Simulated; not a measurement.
A slice through hypothetical GaN (space group Pm-3n). The slice is one period of a {100} plane (indices of the conventional cell) through atoms, with edges u (5.51 Å) and v (5.51 Å, at 90° to u); positions are given as fractions (u, v).

Computed with PBEsol (plane waves to 420 eV, PAW, scalar-relativistic). k mesh 5×5×5. Near the nuclei the fields are pseudised (PAW); where an atom keeps semicore shells as valence, they peak there. GaN was placed on the given prototype; in this space group it isn't among the measured cells at hand, so it is a hypothetical phase, unless it forms under other conditions; the measured ambient cells at hand have space group No. 186 or 216. GaN was relaxed with its symmetry unable to fall.

```
|###**+++=+++**#####**+++++++**##|
|###**++===++**#####**+++++++**##|
|****++=====++********+++++++****|
|***+++=====+++******++*****++***|
|++++=========++++++++**###**++++|
|++====-----====+++++**#%%%#**+++|
|====---------====+++*#%@@@%#*+++|
|==------:------===++*#%@@@%#*++=|
|=----:::::::----===+*#%@@@%#*+==|
|---:::::::::::---==++*#%%%#*++==|
|--::::.....::::---==+**###**+==-|
|-:::.........:::--==+++***+++==-|
|-:::.........:::--===+++++++===-|
|-::....   ....::---===+++++===--|
|:::.. .   . ..:::--====+++====--|
|:::...     ...:::--=====+=====--|
|:::.. .   . ..:::--====+++====--|
|-::....   ....::---===+++++===--|
|-:::.........:::--===+++++++===-|
|-:::.........:::--==+++***+++==-|
|--::::.....::::---==+**###**+==-|
|---:::::::::::---==++*#%%%#*++==|
|=----:::::::----===+*#%@@@%#*+==|
|==------:------===++*#%@@@%#*++=|
|====---------====+++*#%@@@%#*+++|
|++====-----====+++++**#%%%#**+++|
|++++=========++++++++**###**++++|
|***+++=====+++******++*****++***|
|****++=====++********+++++++****|
|###**++===++**#####**+++++++**##|
|###**+++=+++**#####**+++++++**##|
|###**+++++++**#####**+++++++**##|
```
Scale: ten equal steps from -2.88 (start of ' ') to 1.72 (end of '@'), in the order ' .:-=+*#%@'. Values: log₁₀ of the valence density in e/Å³. The map has 32 points along u (one character each, u = 0 at the left) and 32 along v (v = 0 in the bottom row). The scale is logarithmic, as a density can span decades between atoms and voids.

Q: Locate and name the atoms in the plane.

A: Ga at (0.75, 0.25); Ga at (0.75, 0.75); N at (0.50, 0.00); N at (0.00, 0.00).
